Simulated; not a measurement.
Mn:
```
Mn
1.0
    0.00000     1.73010     1.73010
    1.73010     0.00000     1.73010
    1.73010     1.73010     0.00000
Mn
1
Direct
  0.00000   0.00000   0.00000
```

Relaxed with PBEsol.

Question: Which orbitals make up the states near the Fermi level at the PBEsol level (PAW)?

Answer: Within 0.5 eV of the Fermi level: Mn 3d 95 %. Projections are on Löwdin-orthogonalised atomic valence shells; empty p or d shells of many metals are not among them.

Question: Tabulate the density of states.

Answer: States/eV per cell of 1 atom, in 0.25 eV bins, energy from the Fermi level.

```csv
E (eV),total,Mn 3d,Mn 4s
-7.85,0.05,0.00,0.05
-7.60,0.06,0.00,0.06
-7.35,0.07,0.00,0.07
-7.10,0.08,0.00,0.08
-6.85,0.09,0.00,0.09
-6.60,0.10,0.01,0.10
-6.35,0.12,0.01,0.10
-6.10,0.13,0.01,0.12
-5.85,0.15,0.02,0.13
-5.60,0.18,0.03,0.14
-5.35,0.21,0.05,0.16
-5.10,0.28,0.10,0.18
-4.85,0.66,0.42,0.23
-4.60,0.94,0.67,0.25
-4.35,0.97,0.74,0.22
-4.10,1.12,0.92,0.18
-3.85,1.35,1.19,0.14
-3.60,1.41,1.29,0.09
-3.35,1.28,1.19,0.06
-3.10,1.20,1.13,0.03
-2.85,1.24,1.17,0.02
-2.60,1.05,0.99,0.02
-2.35,1.08,1.00,0.04
-2.10,1.38,1.27,0.06
-1.85,1.50,1.36,0.08
-1.60,1.57,1.42,0.08
-1.35,1.88,1.70,0.11
-1.10,1.87,1.73,0.08
-0.85,2.09,1.96,0.08
-0.60,1.42,1.30,0.06
-0.35,1.24,1.15,0.04
-0.10,1.27,1.19,0.04
0.15,1.62,1.54,0.04
0.40,1.64,1.58,0.04
0.65,1.43,1.38,0.03
0.90,1.35,1.30,0.03
1.15,1.38,1.33,0.03
1.40,1.59,1.54,0.04
1.65,2.36,2.31,0.04
1.90,2.07,2.01,0.05
2.15,0.76,0.69,0.06
2.40,0.31,0.22,0.08
2.65,0.30,0.19,0.08
2.90,0.30,0.17,0.09
3.15,0.29,0.15,0.10
3.40,0.29,0.14,0.10
3.65,0.28,0.12,0.11
3.90,0.28,0.11,0.11
4.15,0.27,0.10,0.11
4.40,0.27,0.09,0.11
4.65,0.26,0.08,0.10
```

Space group Fm-3m (fcc (Cu type)). This is a known high-temperature phase of the composition, computed here at zero pressure and temperature. The cell was relaxed with PBEsol under the symmetry of its start; whether a distortion lowers the energy is not shown. The workflow began spin-polarised and lost its moments.

Potentials: the later of the program's two PAW sets.
